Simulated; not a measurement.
Input file for the program:

Input:
```yaml
crystal:
  lattice:
    - [-1.9794094377, 1.9794094377, 6.2555630915]
    - [1.9794094377, -1.9794094377, 6.2555630915]
    - [1.9794094377, 1.9794094377, -6.2555630915]
  atoms:
    - { symbol: La, position: [0.6482723824, 0.6482723824, 0.0] }
    - { symbol: La, position: [0.3517276176, 0.3517276176, 0.0] }
    - { symbol: Cu, position: [0.0, 0.0, 0.0] }
    - { symbol: O, position: [0.0, 0.5, 0.5] }
    - { symbol: O, position: [0.5, 0.0, 0.5] }
    - { symbol: O, position: [0.75, 0.25, 0.5] }
    - { symbol: O, position: [0.25, 0.75, 0.5] }
kpoints:
  mp_grid: { grid: [11, 11, 11] }
  band_path:
    path:
      - [[0.0, 0.0, 0.0], [0.0, 0.0, 0.5], [0.25, 0.25, 0.25], [0.0, 0.5, 0.0], [0.0, 0.0, 0.0], [0.5, 0.5, -0.5], [0.2750310152, 0.7249689848, -0.2750310152]]  # Γ-X-P-N-Γ-M-S
      - [[-0.2750310152, 0.2750310152, 0.2750310152], [0.0, 0.0, 0.0]]  # S_0-Γ
      - [[0.0, 0.0, 0.5], [-0.0500620305, 0.0500620305, 0.5]]  # X-R
      - [[0.5, 0.5, -0.0500620305], [0.5, 0.5, -0.5]]  # G-M
    npoints: 8
basis: { xc_grid: 2 }
hamiltonian:
  xc: pbesol
  pseudopotentials: { kind: paw }
magnetization: { noncollinear: true, spin_orbit: true }
scf:
  n_extra_bands: 15
  convergence: { dr2_threshold: 0.0000000001 }
  occupations: { method: gaussian, width: 0.05 }
output: { eigenvalues: true }
```

Output (shortened):

```
basis.fft_grid_basis auto: the FFT boxes are laid along the combinations [[1, 0, 1], [0, 1, 1], [0, 0, 1]] of the cell's own vectors, 3.959, 3.959 and 6.853 Å …
Pseudopotential: La, paw_fr, valence charge 11
Pseudopotential: Cu, paw_fr, valence charge 19
Pseudopotential: O, paw_fr, valence charge 6
Functional definition: PBEsol
non-collinear run that drives no moment, with spin-orbit …
Crystal: 7 atoms, lattice volume = 98.039 Å³
Basis set: ecut = 420 eV, 1937 PW (Γ), FFT grids on a1+a3, a2+a3, a3, exchange–correlation on 54×54×96 points (8 copies of the dense FFT grid, shifted against one another)
Bands: 80, of which v1, the nominal top of the filled ones, is band 65 counted from 1 (64 counted from 0)
Symmetry: 16 space group operations + 16 with time reversal
k-points: 126 of 1331
Projection manifold: j_resolved (fully-relativistic pseudo-atomic orbitals)
SCF iter   1: F=—  HF=-21177.101942 eV  |F-HF|=—  |Δ(HF+E_count)|=         —  Δρ=1.62e-1  dr2=2.97e1  dr2_m=0.00e0 (ungated)  ethr=3.10e-3  |M|=0.00e0 ∫|m|=0.00e0 μB  |m|>n=0.0e0 m-floor=0.0e0 τ_xc=0.0e0  β_m=0.30  ⟨swp⟩=4.4  Hψ=22355  notcnv=0
preconditioner: auto → Kerker (q_TF=auto, 2.548 Å⁻¹)
spin=Noncollinear: Kerker preconditioning applied to the charge; magnetization (m_x, m_y, m_z) channels mix plain (no charge-response kernel on spin).
SCF iter   2: F=—  HF=-21175.522944 eV  |F-HF|=—  |Δ(HF+E_count)|=    1.58e0  Δρ=6.71e-2  dr2=3.80e0  dr2_m=0.00e0 (ungated)  ethr=3.10e-3  |M|=0.00e0 ∫|m|=0.00e0 μB  |m|>n=0.0e0 m-floor=0.0e0 τ_xc=0.0e0  β_m=0.28  ⟨swp⟩=5.3  Hψ=14570  notcnv=0  defer=990
preconditioner: auto → Resta (q_TF=auto, 2.548 Å⁻¹)
spin=Noncollinear: Resta preconditioning applied to the charge; magnetization (m_x, m_y, m_z) channels mix plain (no charge-response kernel on spin).
SCF iter   3: F=—  HF=-21174.663776 eV  |F-HF|=—  |Δ(HF+E_count)|=   8.59e-1  Δρ=3.21e-2  dr2=1.97e0  dr2_m=0.00e0 (ungated)  ethr=3.10e-3  |M|=0.00e0 ∫|m|=0.00e0 μB  |m|>n=0.0e0 m-floor=0.0e0 τ_xc=0.0e0  β_m=0.35  ⟨swp⟩=3.2  Hψ=10495  notcnv=0  defer=1284
SCF iter   4: F=—  HF=-21174.417818 eV  |F-HF|=—  |Δ(HF+E_count)|=   2.46e-1  Δρ=2.37e-2  dr2=1.20e0  dr2_m=0.00e0 (ungated)  ethr=3.04e-3  |M|=0.00e0 ∫|m|=0.00e0 μB  |m|>n=0.0e0 m-floor=0.0e0 τ_xc=0.0e0  β_m=0.45  ⟨swp⟩=3.1  Hψ=5316  notcnv=0  defer=1284
SCF iter   5: F=—  HF=-21174.118987 eV  |F-HF|=—  |Δ(HF+E_count)|=   2.99e-1  Δρ=9.11e-3  dr2=2.61e-1  dr2_m=0.00e0 (ungated)  ethr=1.85e-3  |M|=0.00e0 ∫|m|=0.00e0 μB  |m|>n=0.0e0 m-floor=0.0e0 τ_xc=0.0e0  β_m=0.63  ⟨swp⟩=5.0  Hψ=7944  notcnv=0  defer=1318
SCF iter   6: F=—  HF=-21174.038268 eV  |F-HF|=—  |Δ(HF+E_count)|=   8.07e-2  Δρ=4.51e-3  dr2=1.70e-2  dr2_m=0.00e0 (ungated)  ethr=4.02e-4  |M|=0.00e0 ∫|m|=0.00e0 μB  |m|>n=0.0e0 m-floor=0.0e0 τ_xc=0.0e0  β_m=0.78  ⟨swp⟩=5.5  Hψ=8768  notcnv=0  defer=1316
SCF iter   7: F=—  HF=-21174.036656 eV  |F-HF|=—  |Δ(HF+E_count)|=   1.61e-3  Δρ=1.23e-3  dr2=1.58e-3  dr2_m=0.00e0 (ungated)  ethr=2.61e-5  |M|=0.00e0 ∫|m|=0.00e0 μB  |m|>n=0.0e0 m-floor=0.0e0 τ_xc=0.0e0  β_m=0.89  ⟨swp⟩=3.3  Hψ=8760  notcnv=0  defer=1320
SCF iter   8: F=—  HF=-21174.036603 eV  |F-HF|=—  |Δ(HF+E_count)|=   5.32e-5  Δρ=9.87e-4  dr2=8.56e-4  dr2_m=0.00e0 (ungated)  ethr=2.43e-6  |M|=0.00e0 ∫|m|=0.00e0 μB  |m|>n=0.0e0 m-floor=0.0e0 τ_xc=0.0e0  β_m=0.73  ⟨swp⟩=2.5  Hψ=8263  notcnv=0  defer=1316
SCF iter  15: F=-21174.036552 eV  HF=-21174.036552 eV  |F-HF|=4.00e-11  |Δ(HF+E_count)|=  1.89e-10  Δρ=2.09e-7  dr2=5.43e-11  dr2_m=0.00e0 (ungated)  ethr=1.00e-12  |M|=0.00e0 ∫|m|=0.00e0 μB  |m|>n=0.0e0 m-floor=0.0e0 τ_xc=0.0e0  ⟨swp⟩=20.1  Hψ=32009  notcnv=0…
SCF 1 converged in 15 iterations: F = -21174.036552 eV  dr2 = 5.43e-11
NSCF: frozen V_eff on 76 k-points
SCF converged after 15 iterations
Magnetization: |M| = 0.0000 μB,  M = (+0.0000, +0.0000, +0.0000) μB
Absolute magnetization: 0.0000 μB (∫|m|)
  site 0: m = (+0.0000, +0.0000, +0.0000) μB, |m| = 0.0000 μB  (R = 0.97 Å)
  site 1: m = (+0.0000, +0.0000, +0.0000) μB, |m| = 0.0000 μB  (R = 0.97 Å)
  site 2: m = (+0.0000, +0.0000, +0.0000) μB, |m| = 0.0000 μB  (R = 0.82 Å)
  site 3: m = (+0.0000, +0.0000, +0.0000) μB, |m| = 0.0000 μB  (R = 0.82 Å)
  site 4: m = (+0.0000, +0.0000, +0.0000) μB, |m| = 0.0000 μB  (R = 0.82 Å)
  site 5: m = (+0.0000, +0.0000, +0.0000) μB, |m| = 0.0000 μB  (R = 0.97 Å)
  site 6: m = (+0.0000, +0.0000, +0.0000) μB, |m| = 0.0000 μB  (R = 0.97 Å)
Free energy (F): -21174.036552 eV
Harris-Foulkes:  -21174.036552 eV  (|F-HF|=4.00e-11)
Internal energy: -21174.036063 eV  (E = F + TS)
E sigma→0 (E₀):  -21174.036308 eV
Entropy (-TS):   -0.000489 eV (-0.070 meV/atom)
Fermi energy:    10.622879 eV
--- Per-component energies (eV) ---
  E_band       = -428.120362
  E_kinetic    = 1385.116402
  E_local      = -7514.210252  (includes V_loc(G=0)·N_el)
  E_nonlocal   = 780.701939
  E_hartree    = 3214.175567
  E_xc         = -659.358198
  E_vxc        = -786.747043  (∫ρ·V_xc dr)
  E_paw        = -12903.012047  (= ΣΔE_a)
  E_vpaw       = -721.342739  (= ΣTr[D̂ρ^β])
  E_aug_tail   = 0.010063  (compensation charges beyond the density's cutoff)
  E_ewald      = -5478.149003
  E_core_change = 0.689465  (= ΣΔE_core)
  E_smearing   = -0.000489  (= −TS)
  E_closure    = 0.000000  (closes the sum)
  Σ components = -21174.036552   (vs F -21174.036552, Δ=0.00e0)
  [band-id]    e_kinetic+e_local+e_nonlocal+2·e_hartree+e_vxc+e_vpaw+e_augmentation_tail = -428.120495   (vs E_band -428.120362, Δ=-1.33e-4)
--- Band table (eV; the first three rows and the last of 126) ---
  k-point 0: bands = ["-101.2226", "-101.2226", "-60.5198", "-60.5198", "-58.0321", "-58.0321", "-57.7773", "-57.7773", "-19.0451", "-19.0451", "-18.7509", "-18.7509", "-7.5054", "-7.5054", "-6.1203", "-6.1203", "-5.7603", "-5.7603", "-5.0920", "-5.0920", …
  k-point 1: bands = ["-101.2226", "-101.2226", "-60.5198", "-60.5198", "-58.0321", "-58.0321", "-57.7773", "-57.7773", "-19.0249", "-19.0249", "-18.7497", "-18.7497", "-7.4231", "-7.4231", "-6.2404", "-6.2404", "-5.8227", "-5.8227", "-5.3797", "-5.3797", …
  k-point 2: bands = ["-101.2226", "-101.2226", "-60.5198", "-60.5198", "-58.0321", "-58.0321", "-57.7773", "-57.7773", "-18.9700", "-18.9700", "-18.7465", "-18.7465", "-7.1889", "-7.1889", "-6.5195", "-6.5195", "-5.9771", "-5.9771", "-5.8969", "-5.8969", …
  k-point 125: bands = ["-101.2226", "-101.2226", "-60.5198", "-60.5198", "-58.0321", "-58.0321", "-57.7773", "-57.7773", "-18.9807", "-18.9807", "-18.8095", "-18.8095", "-7.1052", "-7.1052", "-6.6515", "-6.6515", "-5.8346", "-5.8346", "-5.1894", "-5.1894", …
```

Cost: about 7 core-minutes (a rough figure) on shared cores.

Space group I4/mmm. The first step of the workflow began from a Materials Project structure, measured or hypothetical; the Crystallography Open Database copy checked does not list it. COD files the formula under space group No. 64, 69. Whether it is the stable phase at ambient conditions was not checked. The cell was relaxed with PBEsol under the symmetry of its start; its stability against distortions is not shown here. The run is not spin-polarised. No Hubbard U is applied.

Potentials: the later of the program's two PAW sets.

The program is a plane-wave DFT code.
